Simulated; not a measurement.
HfO$_{2}$:
```
HfO2
1.0
    4.78957     0.00000     0.00000
    0.00000     4.78957     0.00000
    0.00000     0.00000     3.18606
Hf O
2 4
Direct
  0.00000   0.00000   0.00000
  0.50000   0.50000   0.50000
  0.19511   0.80489   0.50000
  0.80489   0.19511   0.50000
  0.69511   0.69511   0.00000
  0.30489   0.30489   0.00000
```

Cartesian axes are those of the cell as given.

### Question
Give the high-frequency dielectric tensor and the Born effective charge tensors of the independent atoms from DFPT, DFT-LDA with PAW potentials.

### Answer

ε∞:
```
4.63  0.00  0.00
0.00  4.63  0.00
0.00  0.00  5.23
```
Z* of atom 1 (Hf), rows: field, columns: displacement, in e:
```
5.37  0.63  0.00
0.63  5.37  0.00
0.00  0.00  6.29
```
Z* of atom 3 (O), rows: field, columns: displacement, in e:
```
-2.68   1.36   0.00
 1.36  -2.68   0.00
 0.00   0.00  -3.14
```

Space group P4_2/mnm (rutile). The workflow started from a Materials Project entry (that database holds measured and hypothetical structures alike); the Crystallography Open Database copy checked does not list it. It is not the phase usual at ambient conditions (space group No. 14, 29). Symmetry was held in the LDA relaxation; whether a distortion lowers the energy is not shown. No spin polarisation was allowed. Spin–orbit coupling is left out wherever it is not named.

Potentials: the earlier of the program's two PAW sets. The files were generated under PBE; for other functionals the program regenerates the frozen cores, and for LDA and PBEsol the local potential too.
